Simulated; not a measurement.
Input file for the program:

Input:
```yaml
crystal:
  lattice:
    - [2.0670745644, 1.1934260562, 8.0677704934]
    - [-2.0670745644, 1.1934260562, 8.0677704934]
    - [0.0, -2.3868521124, 8.0677704934]
  atoms:
    - { symbol: Cs, position: [0.0, 0.0, 0.0] }
    - { symbol: Gd, position: [0.5, 0.5, 0.5] }
    - { symbol: S, position: [0.7723697457, 0.7723697457, 0.7723697457] }
    - { symbol: S, position: [0.2276302543, 0.2276302543, 0.2276302543] }
kpoints:
  mp_grid: { grid: [7, 7, 7] }
hamiltonian:
  xc: r2scan
  pseudopotentials: { kind: paw }
magnetization: { spin_polarized: true }
scf:
  occupations: { method: gaussian, width: 0.02 }
output:
  optics: { e_range: [0.0, 15.0], de: 0.05, sigma: 0.1, bands: { spectra_wanted_up_to: 12 eV } }
```

The run started spin-polarised, from site moments left out of the listing above, and ended ferromagnetic.

Output (shortened):

```
basis.fft_grid_basis auto: the FFT boxes are laid along the combinations [[1, 0, -1], [0, 1, -1], [0, 0, 1]] of the cell's own vectors, 4.134, 4.134 and 8.413 …
output.optics: the spectra are integrated over the Brillouin zone by k·p interpolation around the k-points, where levels, occupations, output.optics.sigma and …
Pseudopotentials: kind: paw
Pseudopotential: Cs, paw, valence charge 9
Pseudopotential: Gd, paw, valence charge 18
Pseudopotential: S, paw, valence charge 6
Functional definition: r2SCAN
Crystal: 4 atoms, lattice volume = 119.414 Å³
Basis set: ecut = 500 eV, 3041 PW (Γ), FFT grids on a1−a3, a2−a3, a3, exchange–correlation on 128×128×256 points (64 copies of the dense FFT grid, shifted against one another)
Bands: 28, of which v1, the nominal top of the filled ones, is band 20 counted from 1 (19 counted from 0)
Symmetry: 12 space group operations
Space group: R-3m (ITA 166), of the structure as read, at distance tolerance 4.9e-5 Å
k-points: 44 of 343
PAW frozen core: Cs, regenerated for the run's functional
PAW frozen core: Gd, regenerated for the run's functional
PAW frozen core: S, regenerated for the run's functional
Initial density: superposition of atomic densities (chi_scale 0.1, normalization cell, long waves kept (reshape's long-wave potential 0.12 eV rms))
Initial wavefunctions: pseudopotential atomic-orbital guess
Eigensolver: davidson
Functional: x = r2scan, c = r2scan; τ floored in thin density (d = 2e-4 eV/Å³)
iter 1 solved again at ethr=1.72e-3 eV; its pass at ethr=3.10e-3 eV (dr2=6.72e-1 eV) is discarded
SCF iter   1: F=—  HF=-16850.296409 eV  |F-HF|=—  |Δ(HF+E_count)|=         —  Δρ=2.39e-2 (↑2.30e-2 ↓2.39e-2)  dr2=1.04e0  dr2_τ=2.73e-2  dr2_m=3.59e-1  M=7.000 μB ∫|m|=7.071 μB  β_m=1.00  ethr=1.72e-3  ⟨swp⟩=3.1  Hψ=17171  notcnv=0
Mixer restart at iter 1: flushing history
all-band conjugate gradients solve this SCF's bands
preconditioner: auto → Resta (q_TF=auto, 2.264 Å⁻¹)
spin=Collinear: Resta preconditioning applied to the charge; magnetization (m = ρ↑ − ρ↓) channel mixes plain (no charge-response kernel on spin).
SCF iter   2: F=—  HF=-16849.198841 eV  |F-HF|=—  |Δ(HF+E_count)|=    1.10e0  Δρ=8.82e-3 (↑8.82e-3 ↓8.11e-3)  dr2=3.17e-1  dr2_τ=6.31e-3  dr2_m=1.55e-3  M=7.000 μB ∫|m|=7.037 μB  β_m=1.00  ethr=1.72e-3  ⟨swp⟩=3.4  Hψ=6481  notcnv=0  defer=178  κ⁻¹=1.0e0(r=1)
SCF iter   3: F=—  HF=-16850.331815 eV  |F-HF|=—  |Δ(HF+E_count)|=    1.13e0  Δρ=7.62e-3 (↑6.51e-3 ↓7.62e-3)  dr2=2.39e-1  dr2_τ=1.38e-3  dr2_m=1.60e-3  M=7.000 μB ∫|m|=7.051 μB  β_m=1.00  ethr=8.14e-4  ⟨swp⟩=1.9  Hψ=3249  notcnv=0  defer=181  κ⁻¹=6.3e-2(r=2)
SCF iter   4: F=—  HF=-16851.174943 eV  |F-HF|=—  |Δ(HF+E_count)|=         —  Δρ=6.49e-3 (↑5.46e-3 ↓6.49e-3)  dr2=1.92e-1  dr2_τ=5.78e-4  dr2_m=1.00e-3  M=7.000 μB ∫|m|=7.068 μB  β_m=1.00  ethr=6.12e-4  ⟨swp⟩=2.0  Hψ=3031  notcnv=0  defer=181
Mixer restart at iter 4: flushing history
SCF iter   5: F=—  HF=-16851.624476 eV  |F-HF|=—  |Δ(HF+E_count)|=   4.50e-1  Δρ=5.47e-3 (↑4.59e-3 ↓5.47e-3)  dr2=1.45e-1  dr2_τ=4.50e-4  dr2_m=6.30e-4  M=7.000 μB ∫|m|=7.084 μB  β_m=1.00  ethr=4.93e-4  ⟨swp⟩=1.8  Hψ=3526  notcnv=0  defer=179  κ⁻¹=1.0e0(r=1)
SCF iter   6: F=—  HF=-16852.110476 eV  |F-HF|=—  |Δ(HF+E_count)|=   4.86e-1  Δρ=1.49e-3 (↑1.49e-3 ↓1.38e-3)  dr2=9.80e-3  dr2_τ=1.33e-4  dr2_m=6.93e-4  M=7.000 μB ∫|m|=7.157 μB  β_m=1.00  ethr=3.71e-4  ⟨swp⟩=3.6  Hψ=5436  notcnv=0  defer=179  κ⁻¹=9.0e-3(r=2)
SCF iter   7: F=—  HF=-16852.158484 eV  |F-HF|=—  |Δ(HF+E_count)|=   4.80e-2  Δρ=7.91e-4 (↑7.30e-4 ↓7.91e-4)  dr2=2.47e-3  dr2_τ=3.73e-5  dr2_m=1.54e-5  M=7.000 μB ∫|m|=7.159 μB  β_m=1.00  ethr=2.51e-5  ⟨swp⟩=2.3  Hψ=4685  notcnv=0  defer=183  κ⁻¹=5.0e-3(r=3)
SCF iter   8: F=—  HF=-16852.194674 eV  |F-HF|=—  |Δ(HF+E_count)|=   3.62e-2  Δρ=5.20e-4 (↑5.20e-4 ↓5.15e-4)  dr2=1.08e-3  dr2_τ=1.22e-5  dr2_m=6.01e-6  M=7.000 μB ∫|m|=7.160 μB  β_m=1.00  ethr=6.32e-6  ⟨swp⟩=2.0  Hψ=3150  notcnv=0  defer=183  κ⁻¹=1.3e-3(r=4)
SCF iter  22: F=-16852.215699 eV  HF=-16852.215699 eV  |F-HF|=0.00e0  |Δ(HF+E_count)|=  2.91e-11  Δρ=1.22e-8 (↑1.15e-8 ↓1.22e-8)  dr2=5.65e-13  dr2_τ=8.36e-15  dr2_m=1.29e-14  M=7.000 μB ∫|m|=7.158 μB  ethr=1.00e-12  ⟨swp⟩=9.0  Hψ=8474  notcnv=0
SCF 1 converged in 22 iterations: F = -16852.215699 eV  dr2 = 5.65e-13
NSCF: frozen V_eff on 44 k-points
Optics k sum: 0 of 44 k-points
Optics k sum: 3 of 44 k-points
Optics k sum: 5 of 44 k-points
Optics k sum: 7 of 44 k-points
Optics k sum: 9 of 44 k-points
Optics k sum: 11 of 44 k-points
Optics k sum: 14 of 44 k-points
Optics k sum: 16 of 44 k-points
Optics k sum: 18 of 44 k-points
Optics k sum: 20 of 44 k-points
Optics k sum: 22 of 44 k-points
Optics k sum: 25 of 44 k-points
Optics k sum: 27 of 44 k-points
Optics k sum: 29 of 44 k-points
Optics k sum: 31 of 44 k-points
Optics k sum: 33 of 44 k-points
Optics k sum: 36 of 44 k-points
Optics k sum: 38 of 44 k-points
Optics k sum: 40 of 44 k-points
Optics k sum: 42 of 44 k-points
Optics k sum: 44 of 44 k-points
Optics k sum: 0 of 44 k-points
Optics k sum: 3 of 44 k-points
Optics k sum: 5 of 44 k-points
Optics k sum: 7 of 44 k-points
Optics k sum: 9 of 44 k-points
Optics k sum: 11 of 44 k-points
Optics k sum: 14 of 44 k-points
Optics k sum: 16 of 44 k-points
Optics k sum: 18 of 44 k-points
Optics k sum: 20 of 44 k-points
Optics k sum: 22 of 44 k-points
Optics k sum: 25 of 44 k-points
Optics k sum: 27 of 44 k-points
Optics k sum: 29 of 44 k-points
Optics k sum: 31 of 44 k-points
Optics k sum: 33 of 44 k-points
Optics k sum: 36 of 44 k-points
Optics k sum: 38 of 44 k-points
Optics k sum: 40 of 44 k-points
Optics k sum: 42 of 44 k-points
Optics k sum: 44 of 44 k-points
output.optics treated this state as an insulator …
output.optics: what the bands over the 55 summed would add to eps1, eps2 and the energy-loss function is held between a lower and an upper bound (9 Lanczos …
Stability not checked (another_mixer)
SCF converged after 22 iterations
Magnetization: 7.0000 μB (23.0000 up, 16.0000 down)
Absolute magnetization: 7.1582 μB (∫|ρ↑−ρ↓|, with the PAW one-centre terms)
Spin contamination: 0.0157 ħ² per cell (⟨S²⟩ above its minimum at these occupations)
Per-site moments (μB) at R_I (Å): [(-0.0010414721081459723, 1.4432957164100124), (6.973389808144411, 1.1575182443525196), (-0.03250155086633621, 1.1575182443525196), (-0.03250155086633619, 1.1575182443525196)]
Free energy (F): -16852.215699 eV
Harris-Foulkes:  -16852.215699 eV  (|F-HF|=0.00e0)
Internal energy: -16852.215699 eV  (E = F + TS)
E sigma→0 (E₀):  -16852.215699 eV
Fermi energy:    7.722518 eV
--- Per-component energies (eV) ---
  E_band       = -139.775401
  E_kinetic    = 759.530442
  E_local      = -3556.416567  (includes V_loc(G=0)·N_el)
  E_nonlocal   = 371.165792
  E_hartree    = 1496.935365
  E_xc         = -574.550071
  E_vxc        = -613.025861  (∫ρ·V_xc dr)
  E_paw        = -12780.756825  (= ΣΔE_a)
  E_vpaw       = -125.445805  (= ΣTr[D̂ρ^β])
  E_aug_tail   = 0.000002  (compensation charges beyond the density's cutoff)
  E_vtau       = 30.545871  (kinetic-family band-sum trace: ∫τ·v_τ [+ j·A + Jᵃ·Aᵃ] dr)
  E_ewald      = -2568.293508
  E_core_change = 0.169671  (= ΣΔE_core)
  E_smearing   =  0.000000  (= −TS)
  E_closure    = 0.000000  (closes the sum)
  Σ components = -16852.215699   (vs F -16852.215699, Δ=0.00e0)
  [band-id]    e_kinetic+e_local+e_nonlocal+2·e_hartree+e_vxc+e_vpaw+e_augmentation_tail+e_vtau = -139.775396   (vs E_band -139.775401, Δ=4.52e-6)
--- Band table (eV; the first three rows and the last of 88) ---
  k-point 0 ↑: bands = ["-38.9985", "-15.7928", "-15.6295", "-15.6295", "-15.1729", "-5.1832", "-4.6296", "-1.2853", "-1.1559", "-1.1559", "2.5518", "2.5518", "2.5999", "2.6103", "2.6232", "2.6232", "2.6668", "3.7912", "4.7418", "4.7418", "6.4554", "6.5667", "6.5667", "9.9103", "10.1063", "10.1063", "10.5477", "12.0370"]
  k-point 1 ↑: bands = ["-38.9971", "-15.7836", "-15.6676", "-15.6370", "-15.1448", "-5.0711", "-4.6294", "-1.4008", "-1.3110", "-1.2118", "2.5548", "2.5602", "2.5986", "2.6122", "2.6144", "2.6224", "2.6545", "4.0252", "4.6795", "4.8314", "5.8506", "6.3350", "6.3885", "9.9262", "10.4093", "10.5075", "11.0374", "11.6952"]
  k-point 2 ↑: bands = ["-38.9941", "-15.7666", "-15.7474", "-15.6538", "-15.0808", "-4.8374", "-4.6189", "-1.8667", "-1.3557", "-1.3332", "2.5770", "2.5773", "2.5822", "2.6094", "2.6212", "2.6283", "2.6339", "4.2208", "4.5029", "4.9930", "5.1167", "5.9651", "6.1581", "9.5878", "10.7741", "11.2289", "11.2400", "12.2697"]
  k-point 43 ↓: bands = ["-35.3422", "-15.1468", "-13.2756", "-13.1120", "-13.0622", "-5.1530", "-4.4313", "-1.3931", "-1.3701", "-1.2121", "4.3595", "4.6072", "4.9807", "5.8255", "5.9777", "6.1001", "9.5448", "9.7032", "9.7083", "9.7987", "9.8384", "9.8767", "9.9262", "10.4042", "11.1767", "11.3950", "11.5850", "12.1938"]
  band table: 28 of 28 bands, residual norms ≤ 1.0e-3 eV
```

Cost: roughly 10 core-minutes on shared cores.

The workflow started from a Materials Project entry (that database holds measured and hypothetical structures alike); the Crystallography Open Database files this formula in space group No. 166, but the cells were not matched. Whether it is the stable phase at ambient conditions was not checked. The r²SCAN relaxation kept the symmetry of its start; its stability against distortions is not shown here. Spin order of the final state: ferromagnetic, the first of 4 collinear starts compared on coarse meshes. Two antiferromagnetic orders came out very slightly lower in energy there, so the ferromagnetic state shown is not the lowest one found. The 4f shell is in the valence, and the state reached may lie above the lowest one. Other orbital occupations within this spin state were not tried. No Hubbard U is applied. Spin–orbit coupling is left out wherever it is not named.

Potentials: the later of the program's two PAW sets.

The program is a plane-wave DFT code.
